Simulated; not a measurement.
A starting guess for Ge:

```yaml
crystal:
  lattice:
    - [-5.19462, 5.19462, 5.19462]
    - [5.19462, -5.19462, 5.19462]
    - [5.19462, 5.19462, -5.19462]
  atoms:
    - { symbol: Ge, position: [0.00000, 0.00000, 0.00000] }
    - { symbol: Ge, position: [0.27146, 0.27146, 0.27146] }
    - { symbol: Ge, position: [0.00000, 0.00000, 0.72854] }
    - { symbol: Ge, position: [0.00000, 0.72854, 0.00000] }
    - { symbol: Ge, position: [0.72854, 0.00000, 0.00000] }
    - { symbol: Ge, position: [0.50000, 0.25000, 0.75000] }
    - { symbol: Ge, position: [0.50000, 0.75000, 0.25000] }
    - { symbol: Ge, position: [0.75000, 0.50000, 0.25000] }
    - { symbol: Ge, position: [0.25000, 0.50000, 0.75000] }
    - { symbol: Ge, position: [0.25000, 0.75000, 0.50000] }
    - { symbol: Ge, position: [0.75000, 0.25000, 0.50000] }
    - { symbol: Ge, position: [0.44082, 0.44082, 0.16589] }
    - { symbol: Ge, position: [0.27493, 0.27493, 0.83411] }
    - { symbol: Ge, position: [0.72507, 0.55918, 0.00000] }
    - { symbol: Ge, position: [0.55918, 0.72507, 0.00000] }
    - { symbol: Ge, position: [0.16589, 0.44082, 0.44082] }
    - { symbol: Ge, position: [0.83411, 0.27493, 0.27493] }
    - { symbol: Ge, position: [0.00000, 0.72507, 0.55918] }
    - { symbol: Ge, position: [0.00000, 0.55918, 0.72507] }
    - { symbol: Ge, position: [0.44082, 0.16589, 0.44082] }
    - { symbol: Ge, position: [0.27493, 0.83411, 0.27493] }
    - { symbol: Ge, position: [0.55918, 0.00000, 0.72507] }
    - { symbol: Ge, position: [0.72507, 0.00000, 0.55918] }
```

What pressure and largest force component does the unnamed program at the PBE level (PAW) find here?

4.7 GPa and 0.43 eV/Å.

Cell and atoms are relaxed under the start's symmetry. What changes?

The volume grows by 7.2 % and the energy changes by -29 meV/atom; space group I-43m. Structure at the end of this first relaxation, on a coarse k-mesh:
```yaml
crystal:
  lattice:
    - [-5.31594, 5.31594, 5.31594]
    - [5.31594, -5.31594, 5.31594]
    - [5.31594, 5.31594, -5.31594]
  atoms:
    - { symbol: Ge, position: [0.00000, 0.00000, 0.00000] }
    - { symbol: Ge, position: [0.27096, 0.27096, 0.27096] }
    - { symbol: Ge, position: [0.00000, 0.00000, 0.72904] }
    - { symbol: Ge, position: [0.00000, 0.72904, 0.00000] }
    - { symbol: Ge, position: [0.72904, 0.00000, 0.00000] }
    - { symbol: Ge, position: [0.50000, 0.25000, 0.75000] }
    - { symbol: Ge, position: [0.50000, 0.75000, 0.25000] }
    - { symbol: Ge, position: [0.75000, 0.50000, 0.25000] }
    - { symbol: Ge, position: [0.25000, 0.50000, 0.75000] }
    - { symbol: Ge, position: [0.25000, 0.75000, 0.50000] }
    - { symbol: Ge, position: [0.75000, 0.25000, 0.50000] }
    - { symbol: Ge, position: [0.44062, 0.44062, 0.16908] }
    - { symbol: Ge, position: [0.27153, 0.27153, 0.83092] }
    - { symbol: Ge, position: [0.72847, 0.55938, 0.00000] }
    - { symbol: Ge, position: [0.55938, 0.72847, 0.00000] }
    - { symbol: Ge, position: [0.16908, 0.44062, 0.44062] }
    - { symbol: Ge, position: [0.83092, 0.27153, 0.27153] }
    - { symbol: Ge, position: [0.00000, 0.72847, 0.55938] }
    - { symbol: Ge, position: [0.00000, 0.55938, 0.72847] }
    - { symbol: Ge, position: [0.44062, 0.16908, 0.44062] }
    - { symbol: Ge, position: [0.27153, 0.83092, 0.27153] }
    - { symbol: Ge, position: [0.55938, 0.00000, 0.72847] }
    - { symbol: Ge, position: [0.72847, 0.00000, 0.55938] }
```

The start of the workflow was typed in or built on a structure type; neither database checked (COD, Materials Project) lists it. It is not the phase usual at ambient conditions (space group No. 227). Symmetry was held in the PBE relaxation; whether a distortion lowers the energy is not shown.

Potentials: the later of the program's two PAW sets.
